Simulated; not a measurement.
## CmHg, relaxed from a CuAu-type start to space group Pm-3m (read at 0.02 Å)

Computed with an electronic-structure code (plane waves, PAW, 420 eV cutoff): PBEsol, scalar-relativistic, collinear spin, 8×8×8 k-mesh, Gaussian smearing of 0.05 eV. The datasets are the program's generated set soft_2.

```yaml
crystal:
  lattice:
    - [3.70065, 0.00000, 0.00000]
    - [0.00000, 3.70065, 0.00000]
    - [0.00000, 0.00000, 3.68904]
  atoms:
    - { symbol: Cm, position: [0.00000, 0.00000, 0.00000] }
    - { symbol: Hg, position: [0.50000, 0.50000, 0.50000] }
```

The structure was built from a prototype; whether the compound forms in it isn't claimed.

Magnetic state: ferromagnetic, site spin moments Cm 6.85 μB.

The cell is relaxed to zero pressure at this level.

Path: Γ–X–M–Γ–Z–R–A–Z | X–R | M–A, with Γ = (0.000, 0.000, 0.000), X = (0.000, 0.500, 0.000), M = (0.500, 0.500, 0.000), Z = (0.000, 0.000, 0.500), R = (0.000, 0.500, 0.500), A = (0.500, 0.500, 0.500) in reciprocal vectors of the calculation's cell.

Levels between -4 and 4 eV from the Fermi level at the path's named points:
| point | spin | below E_F (eV) | above E_F (eV) |
| --- | --- | --- | --- |
| Γ | up | -3.11 -3.11 -3.11 -3.07 -3.07 -3.07 -2.98 -0.14 -0.13 |  |
| Γ | down |  | 0.56 0.56 0.57 0.59 0.59 0.59 0.81 1.12 1.12 |
| X | up | -3.06 -3.02 -3.00 -2.99 -2.88 -2.86 -2.86 -0.46 | 0.93 0.97 |
| X | down | -3.72 | 0.57 0.61 0.75 0.75 0.88 0.89 0.99 0.99 1.77 1.82 |
| M | up | -3.27 -3.27 -3.12 -3.06 -3.06 -2.90 -2.88 -0.04 | 0.21 0.21 3.35 3.35 |
| M | down | -0.22 -0.22 | 0.50 0.62 0.62 0.93 0.99 1.11 1.47 1.47 |
| Z | up | -3.06 -3.01 -2.99 -2.99 -2.88 -2.86 -2.86 -0.45 | 0.93 0.93 |
| Z | down | -3.71 | 0.57 0.61 0.75 0.75 0.88 0.90 0.99 0.99 1.77 1.77 |
| R | up | -3.27 -3.27 -3.12 -3.06 -3.06 -2.90 -2.88 -0.01 | 0.21 0.23 3.31 3.33 |
| R | down | -0.22 -0.21 | 0.49 0.63 0.63 0.94 0.99 1.13 1.48 1.49 |
| A | up | -3.95 -3.11 -3.11 -3.11 -2.94 -2.93 -2.93 -2.43 -2.43 -2.43 -0.96 |  |
| A | down | -2.71 -1.90 -1.90 -1.89 | 0.66 0.66 0.66 0.88 0.88 0.88 1.66 |

Problem. By these bands, is it a metal or an insulator, and if it has a gap, where are the band edges on this path?

Solution. A metal: bands cross the Fermi level.

Without a U the 5f levels of Cm lie too near the Fermi level, so their share of the states there, and what hangs on it, is overstated. These numbers lack spin–orbit coupling. The run wasn't fully tested for a lower electronic state. Site moments are of spin, integrated over atomic spheres. Only parallel moments were tried, so the real magnetic order may be another.

Run time: the run behind this (2 atoms in its input, 2 SCF iterations) took 10 s of wall time on 4 threads (processor not recorded). The program was a development build.
